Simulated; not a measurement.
TaP:
```cif
data_P4Ta4
_chemical_formula_sum 'Ta4 P4'
_space_group_name_H-M_alt 'I41md'
_space_group_IT_number 109
_space_group_name_Hall 'I 4bw -2'
_cell_length_a 3.30979
_cell_length_b 3.30979
_cell_length_c 11.27409
_cell_angle_alpha 90.000
_cell_angle_beta 90.000
_cell_angle_gamma 90.000
loop_
_atom_site_label
_atom_site_type_symbol
_atom_site_symmetry_multiplicity
_atom_site_Wyckoff_symbol
_atom_site_fract_x
_atom_site_fract_y
_atom_site_fract_z
_atom_site_occupancy
Ta1 Ta 4 a 0.00000 0.00000 0.99937 1
P1 P 4 a 0.00000 0.00000 0.41663 1
```
(The calculation used a cell of 4 atoms; values per cell refer to that cell.)

Relaxed at zero pressure with DFT-PBEsol with PAW potentials.

The volume is raised by 9 % and shape and atoms relax at that volume. What pressure results, and how do the axes share the change?

-15.6 GPa; a 2.4 %, b 2.4 %, c 3.9 %; the energy rises by 73 meV/atom.

Give the new structure.


Space group I4₁md (No. 109); a = b = 3.3905 Å, c = 11.7109 Å, α = β = γ = 90.00°

```tsv
atom	site	symmetry	x	y	z
Ta	4a	2mm.	0.0000	0.0000	0.9998
P	4a	2mm.	0.0000	0.0000	0.4162
```

The phase is kept; no other phase was compared at this pressure.

Space group I4_1md. The workflow started from a Materials Project entry (that database holds measured and hypothetical structures alike); the Crystallography Open Database copy checked does not list it. COD files the formula under space group No. 141, so this cell is another polymorph or a model. Whether it is the stable phase at ambient conditions was not checked. Symmetry was held in the PBEsol relaxation; of distortions, only those at the zone centre were tested. No spin polarisation was allowed. Spin–orbit coupling is left out wherever it is not named.

Potentials: the later of the program's two PAW sets.
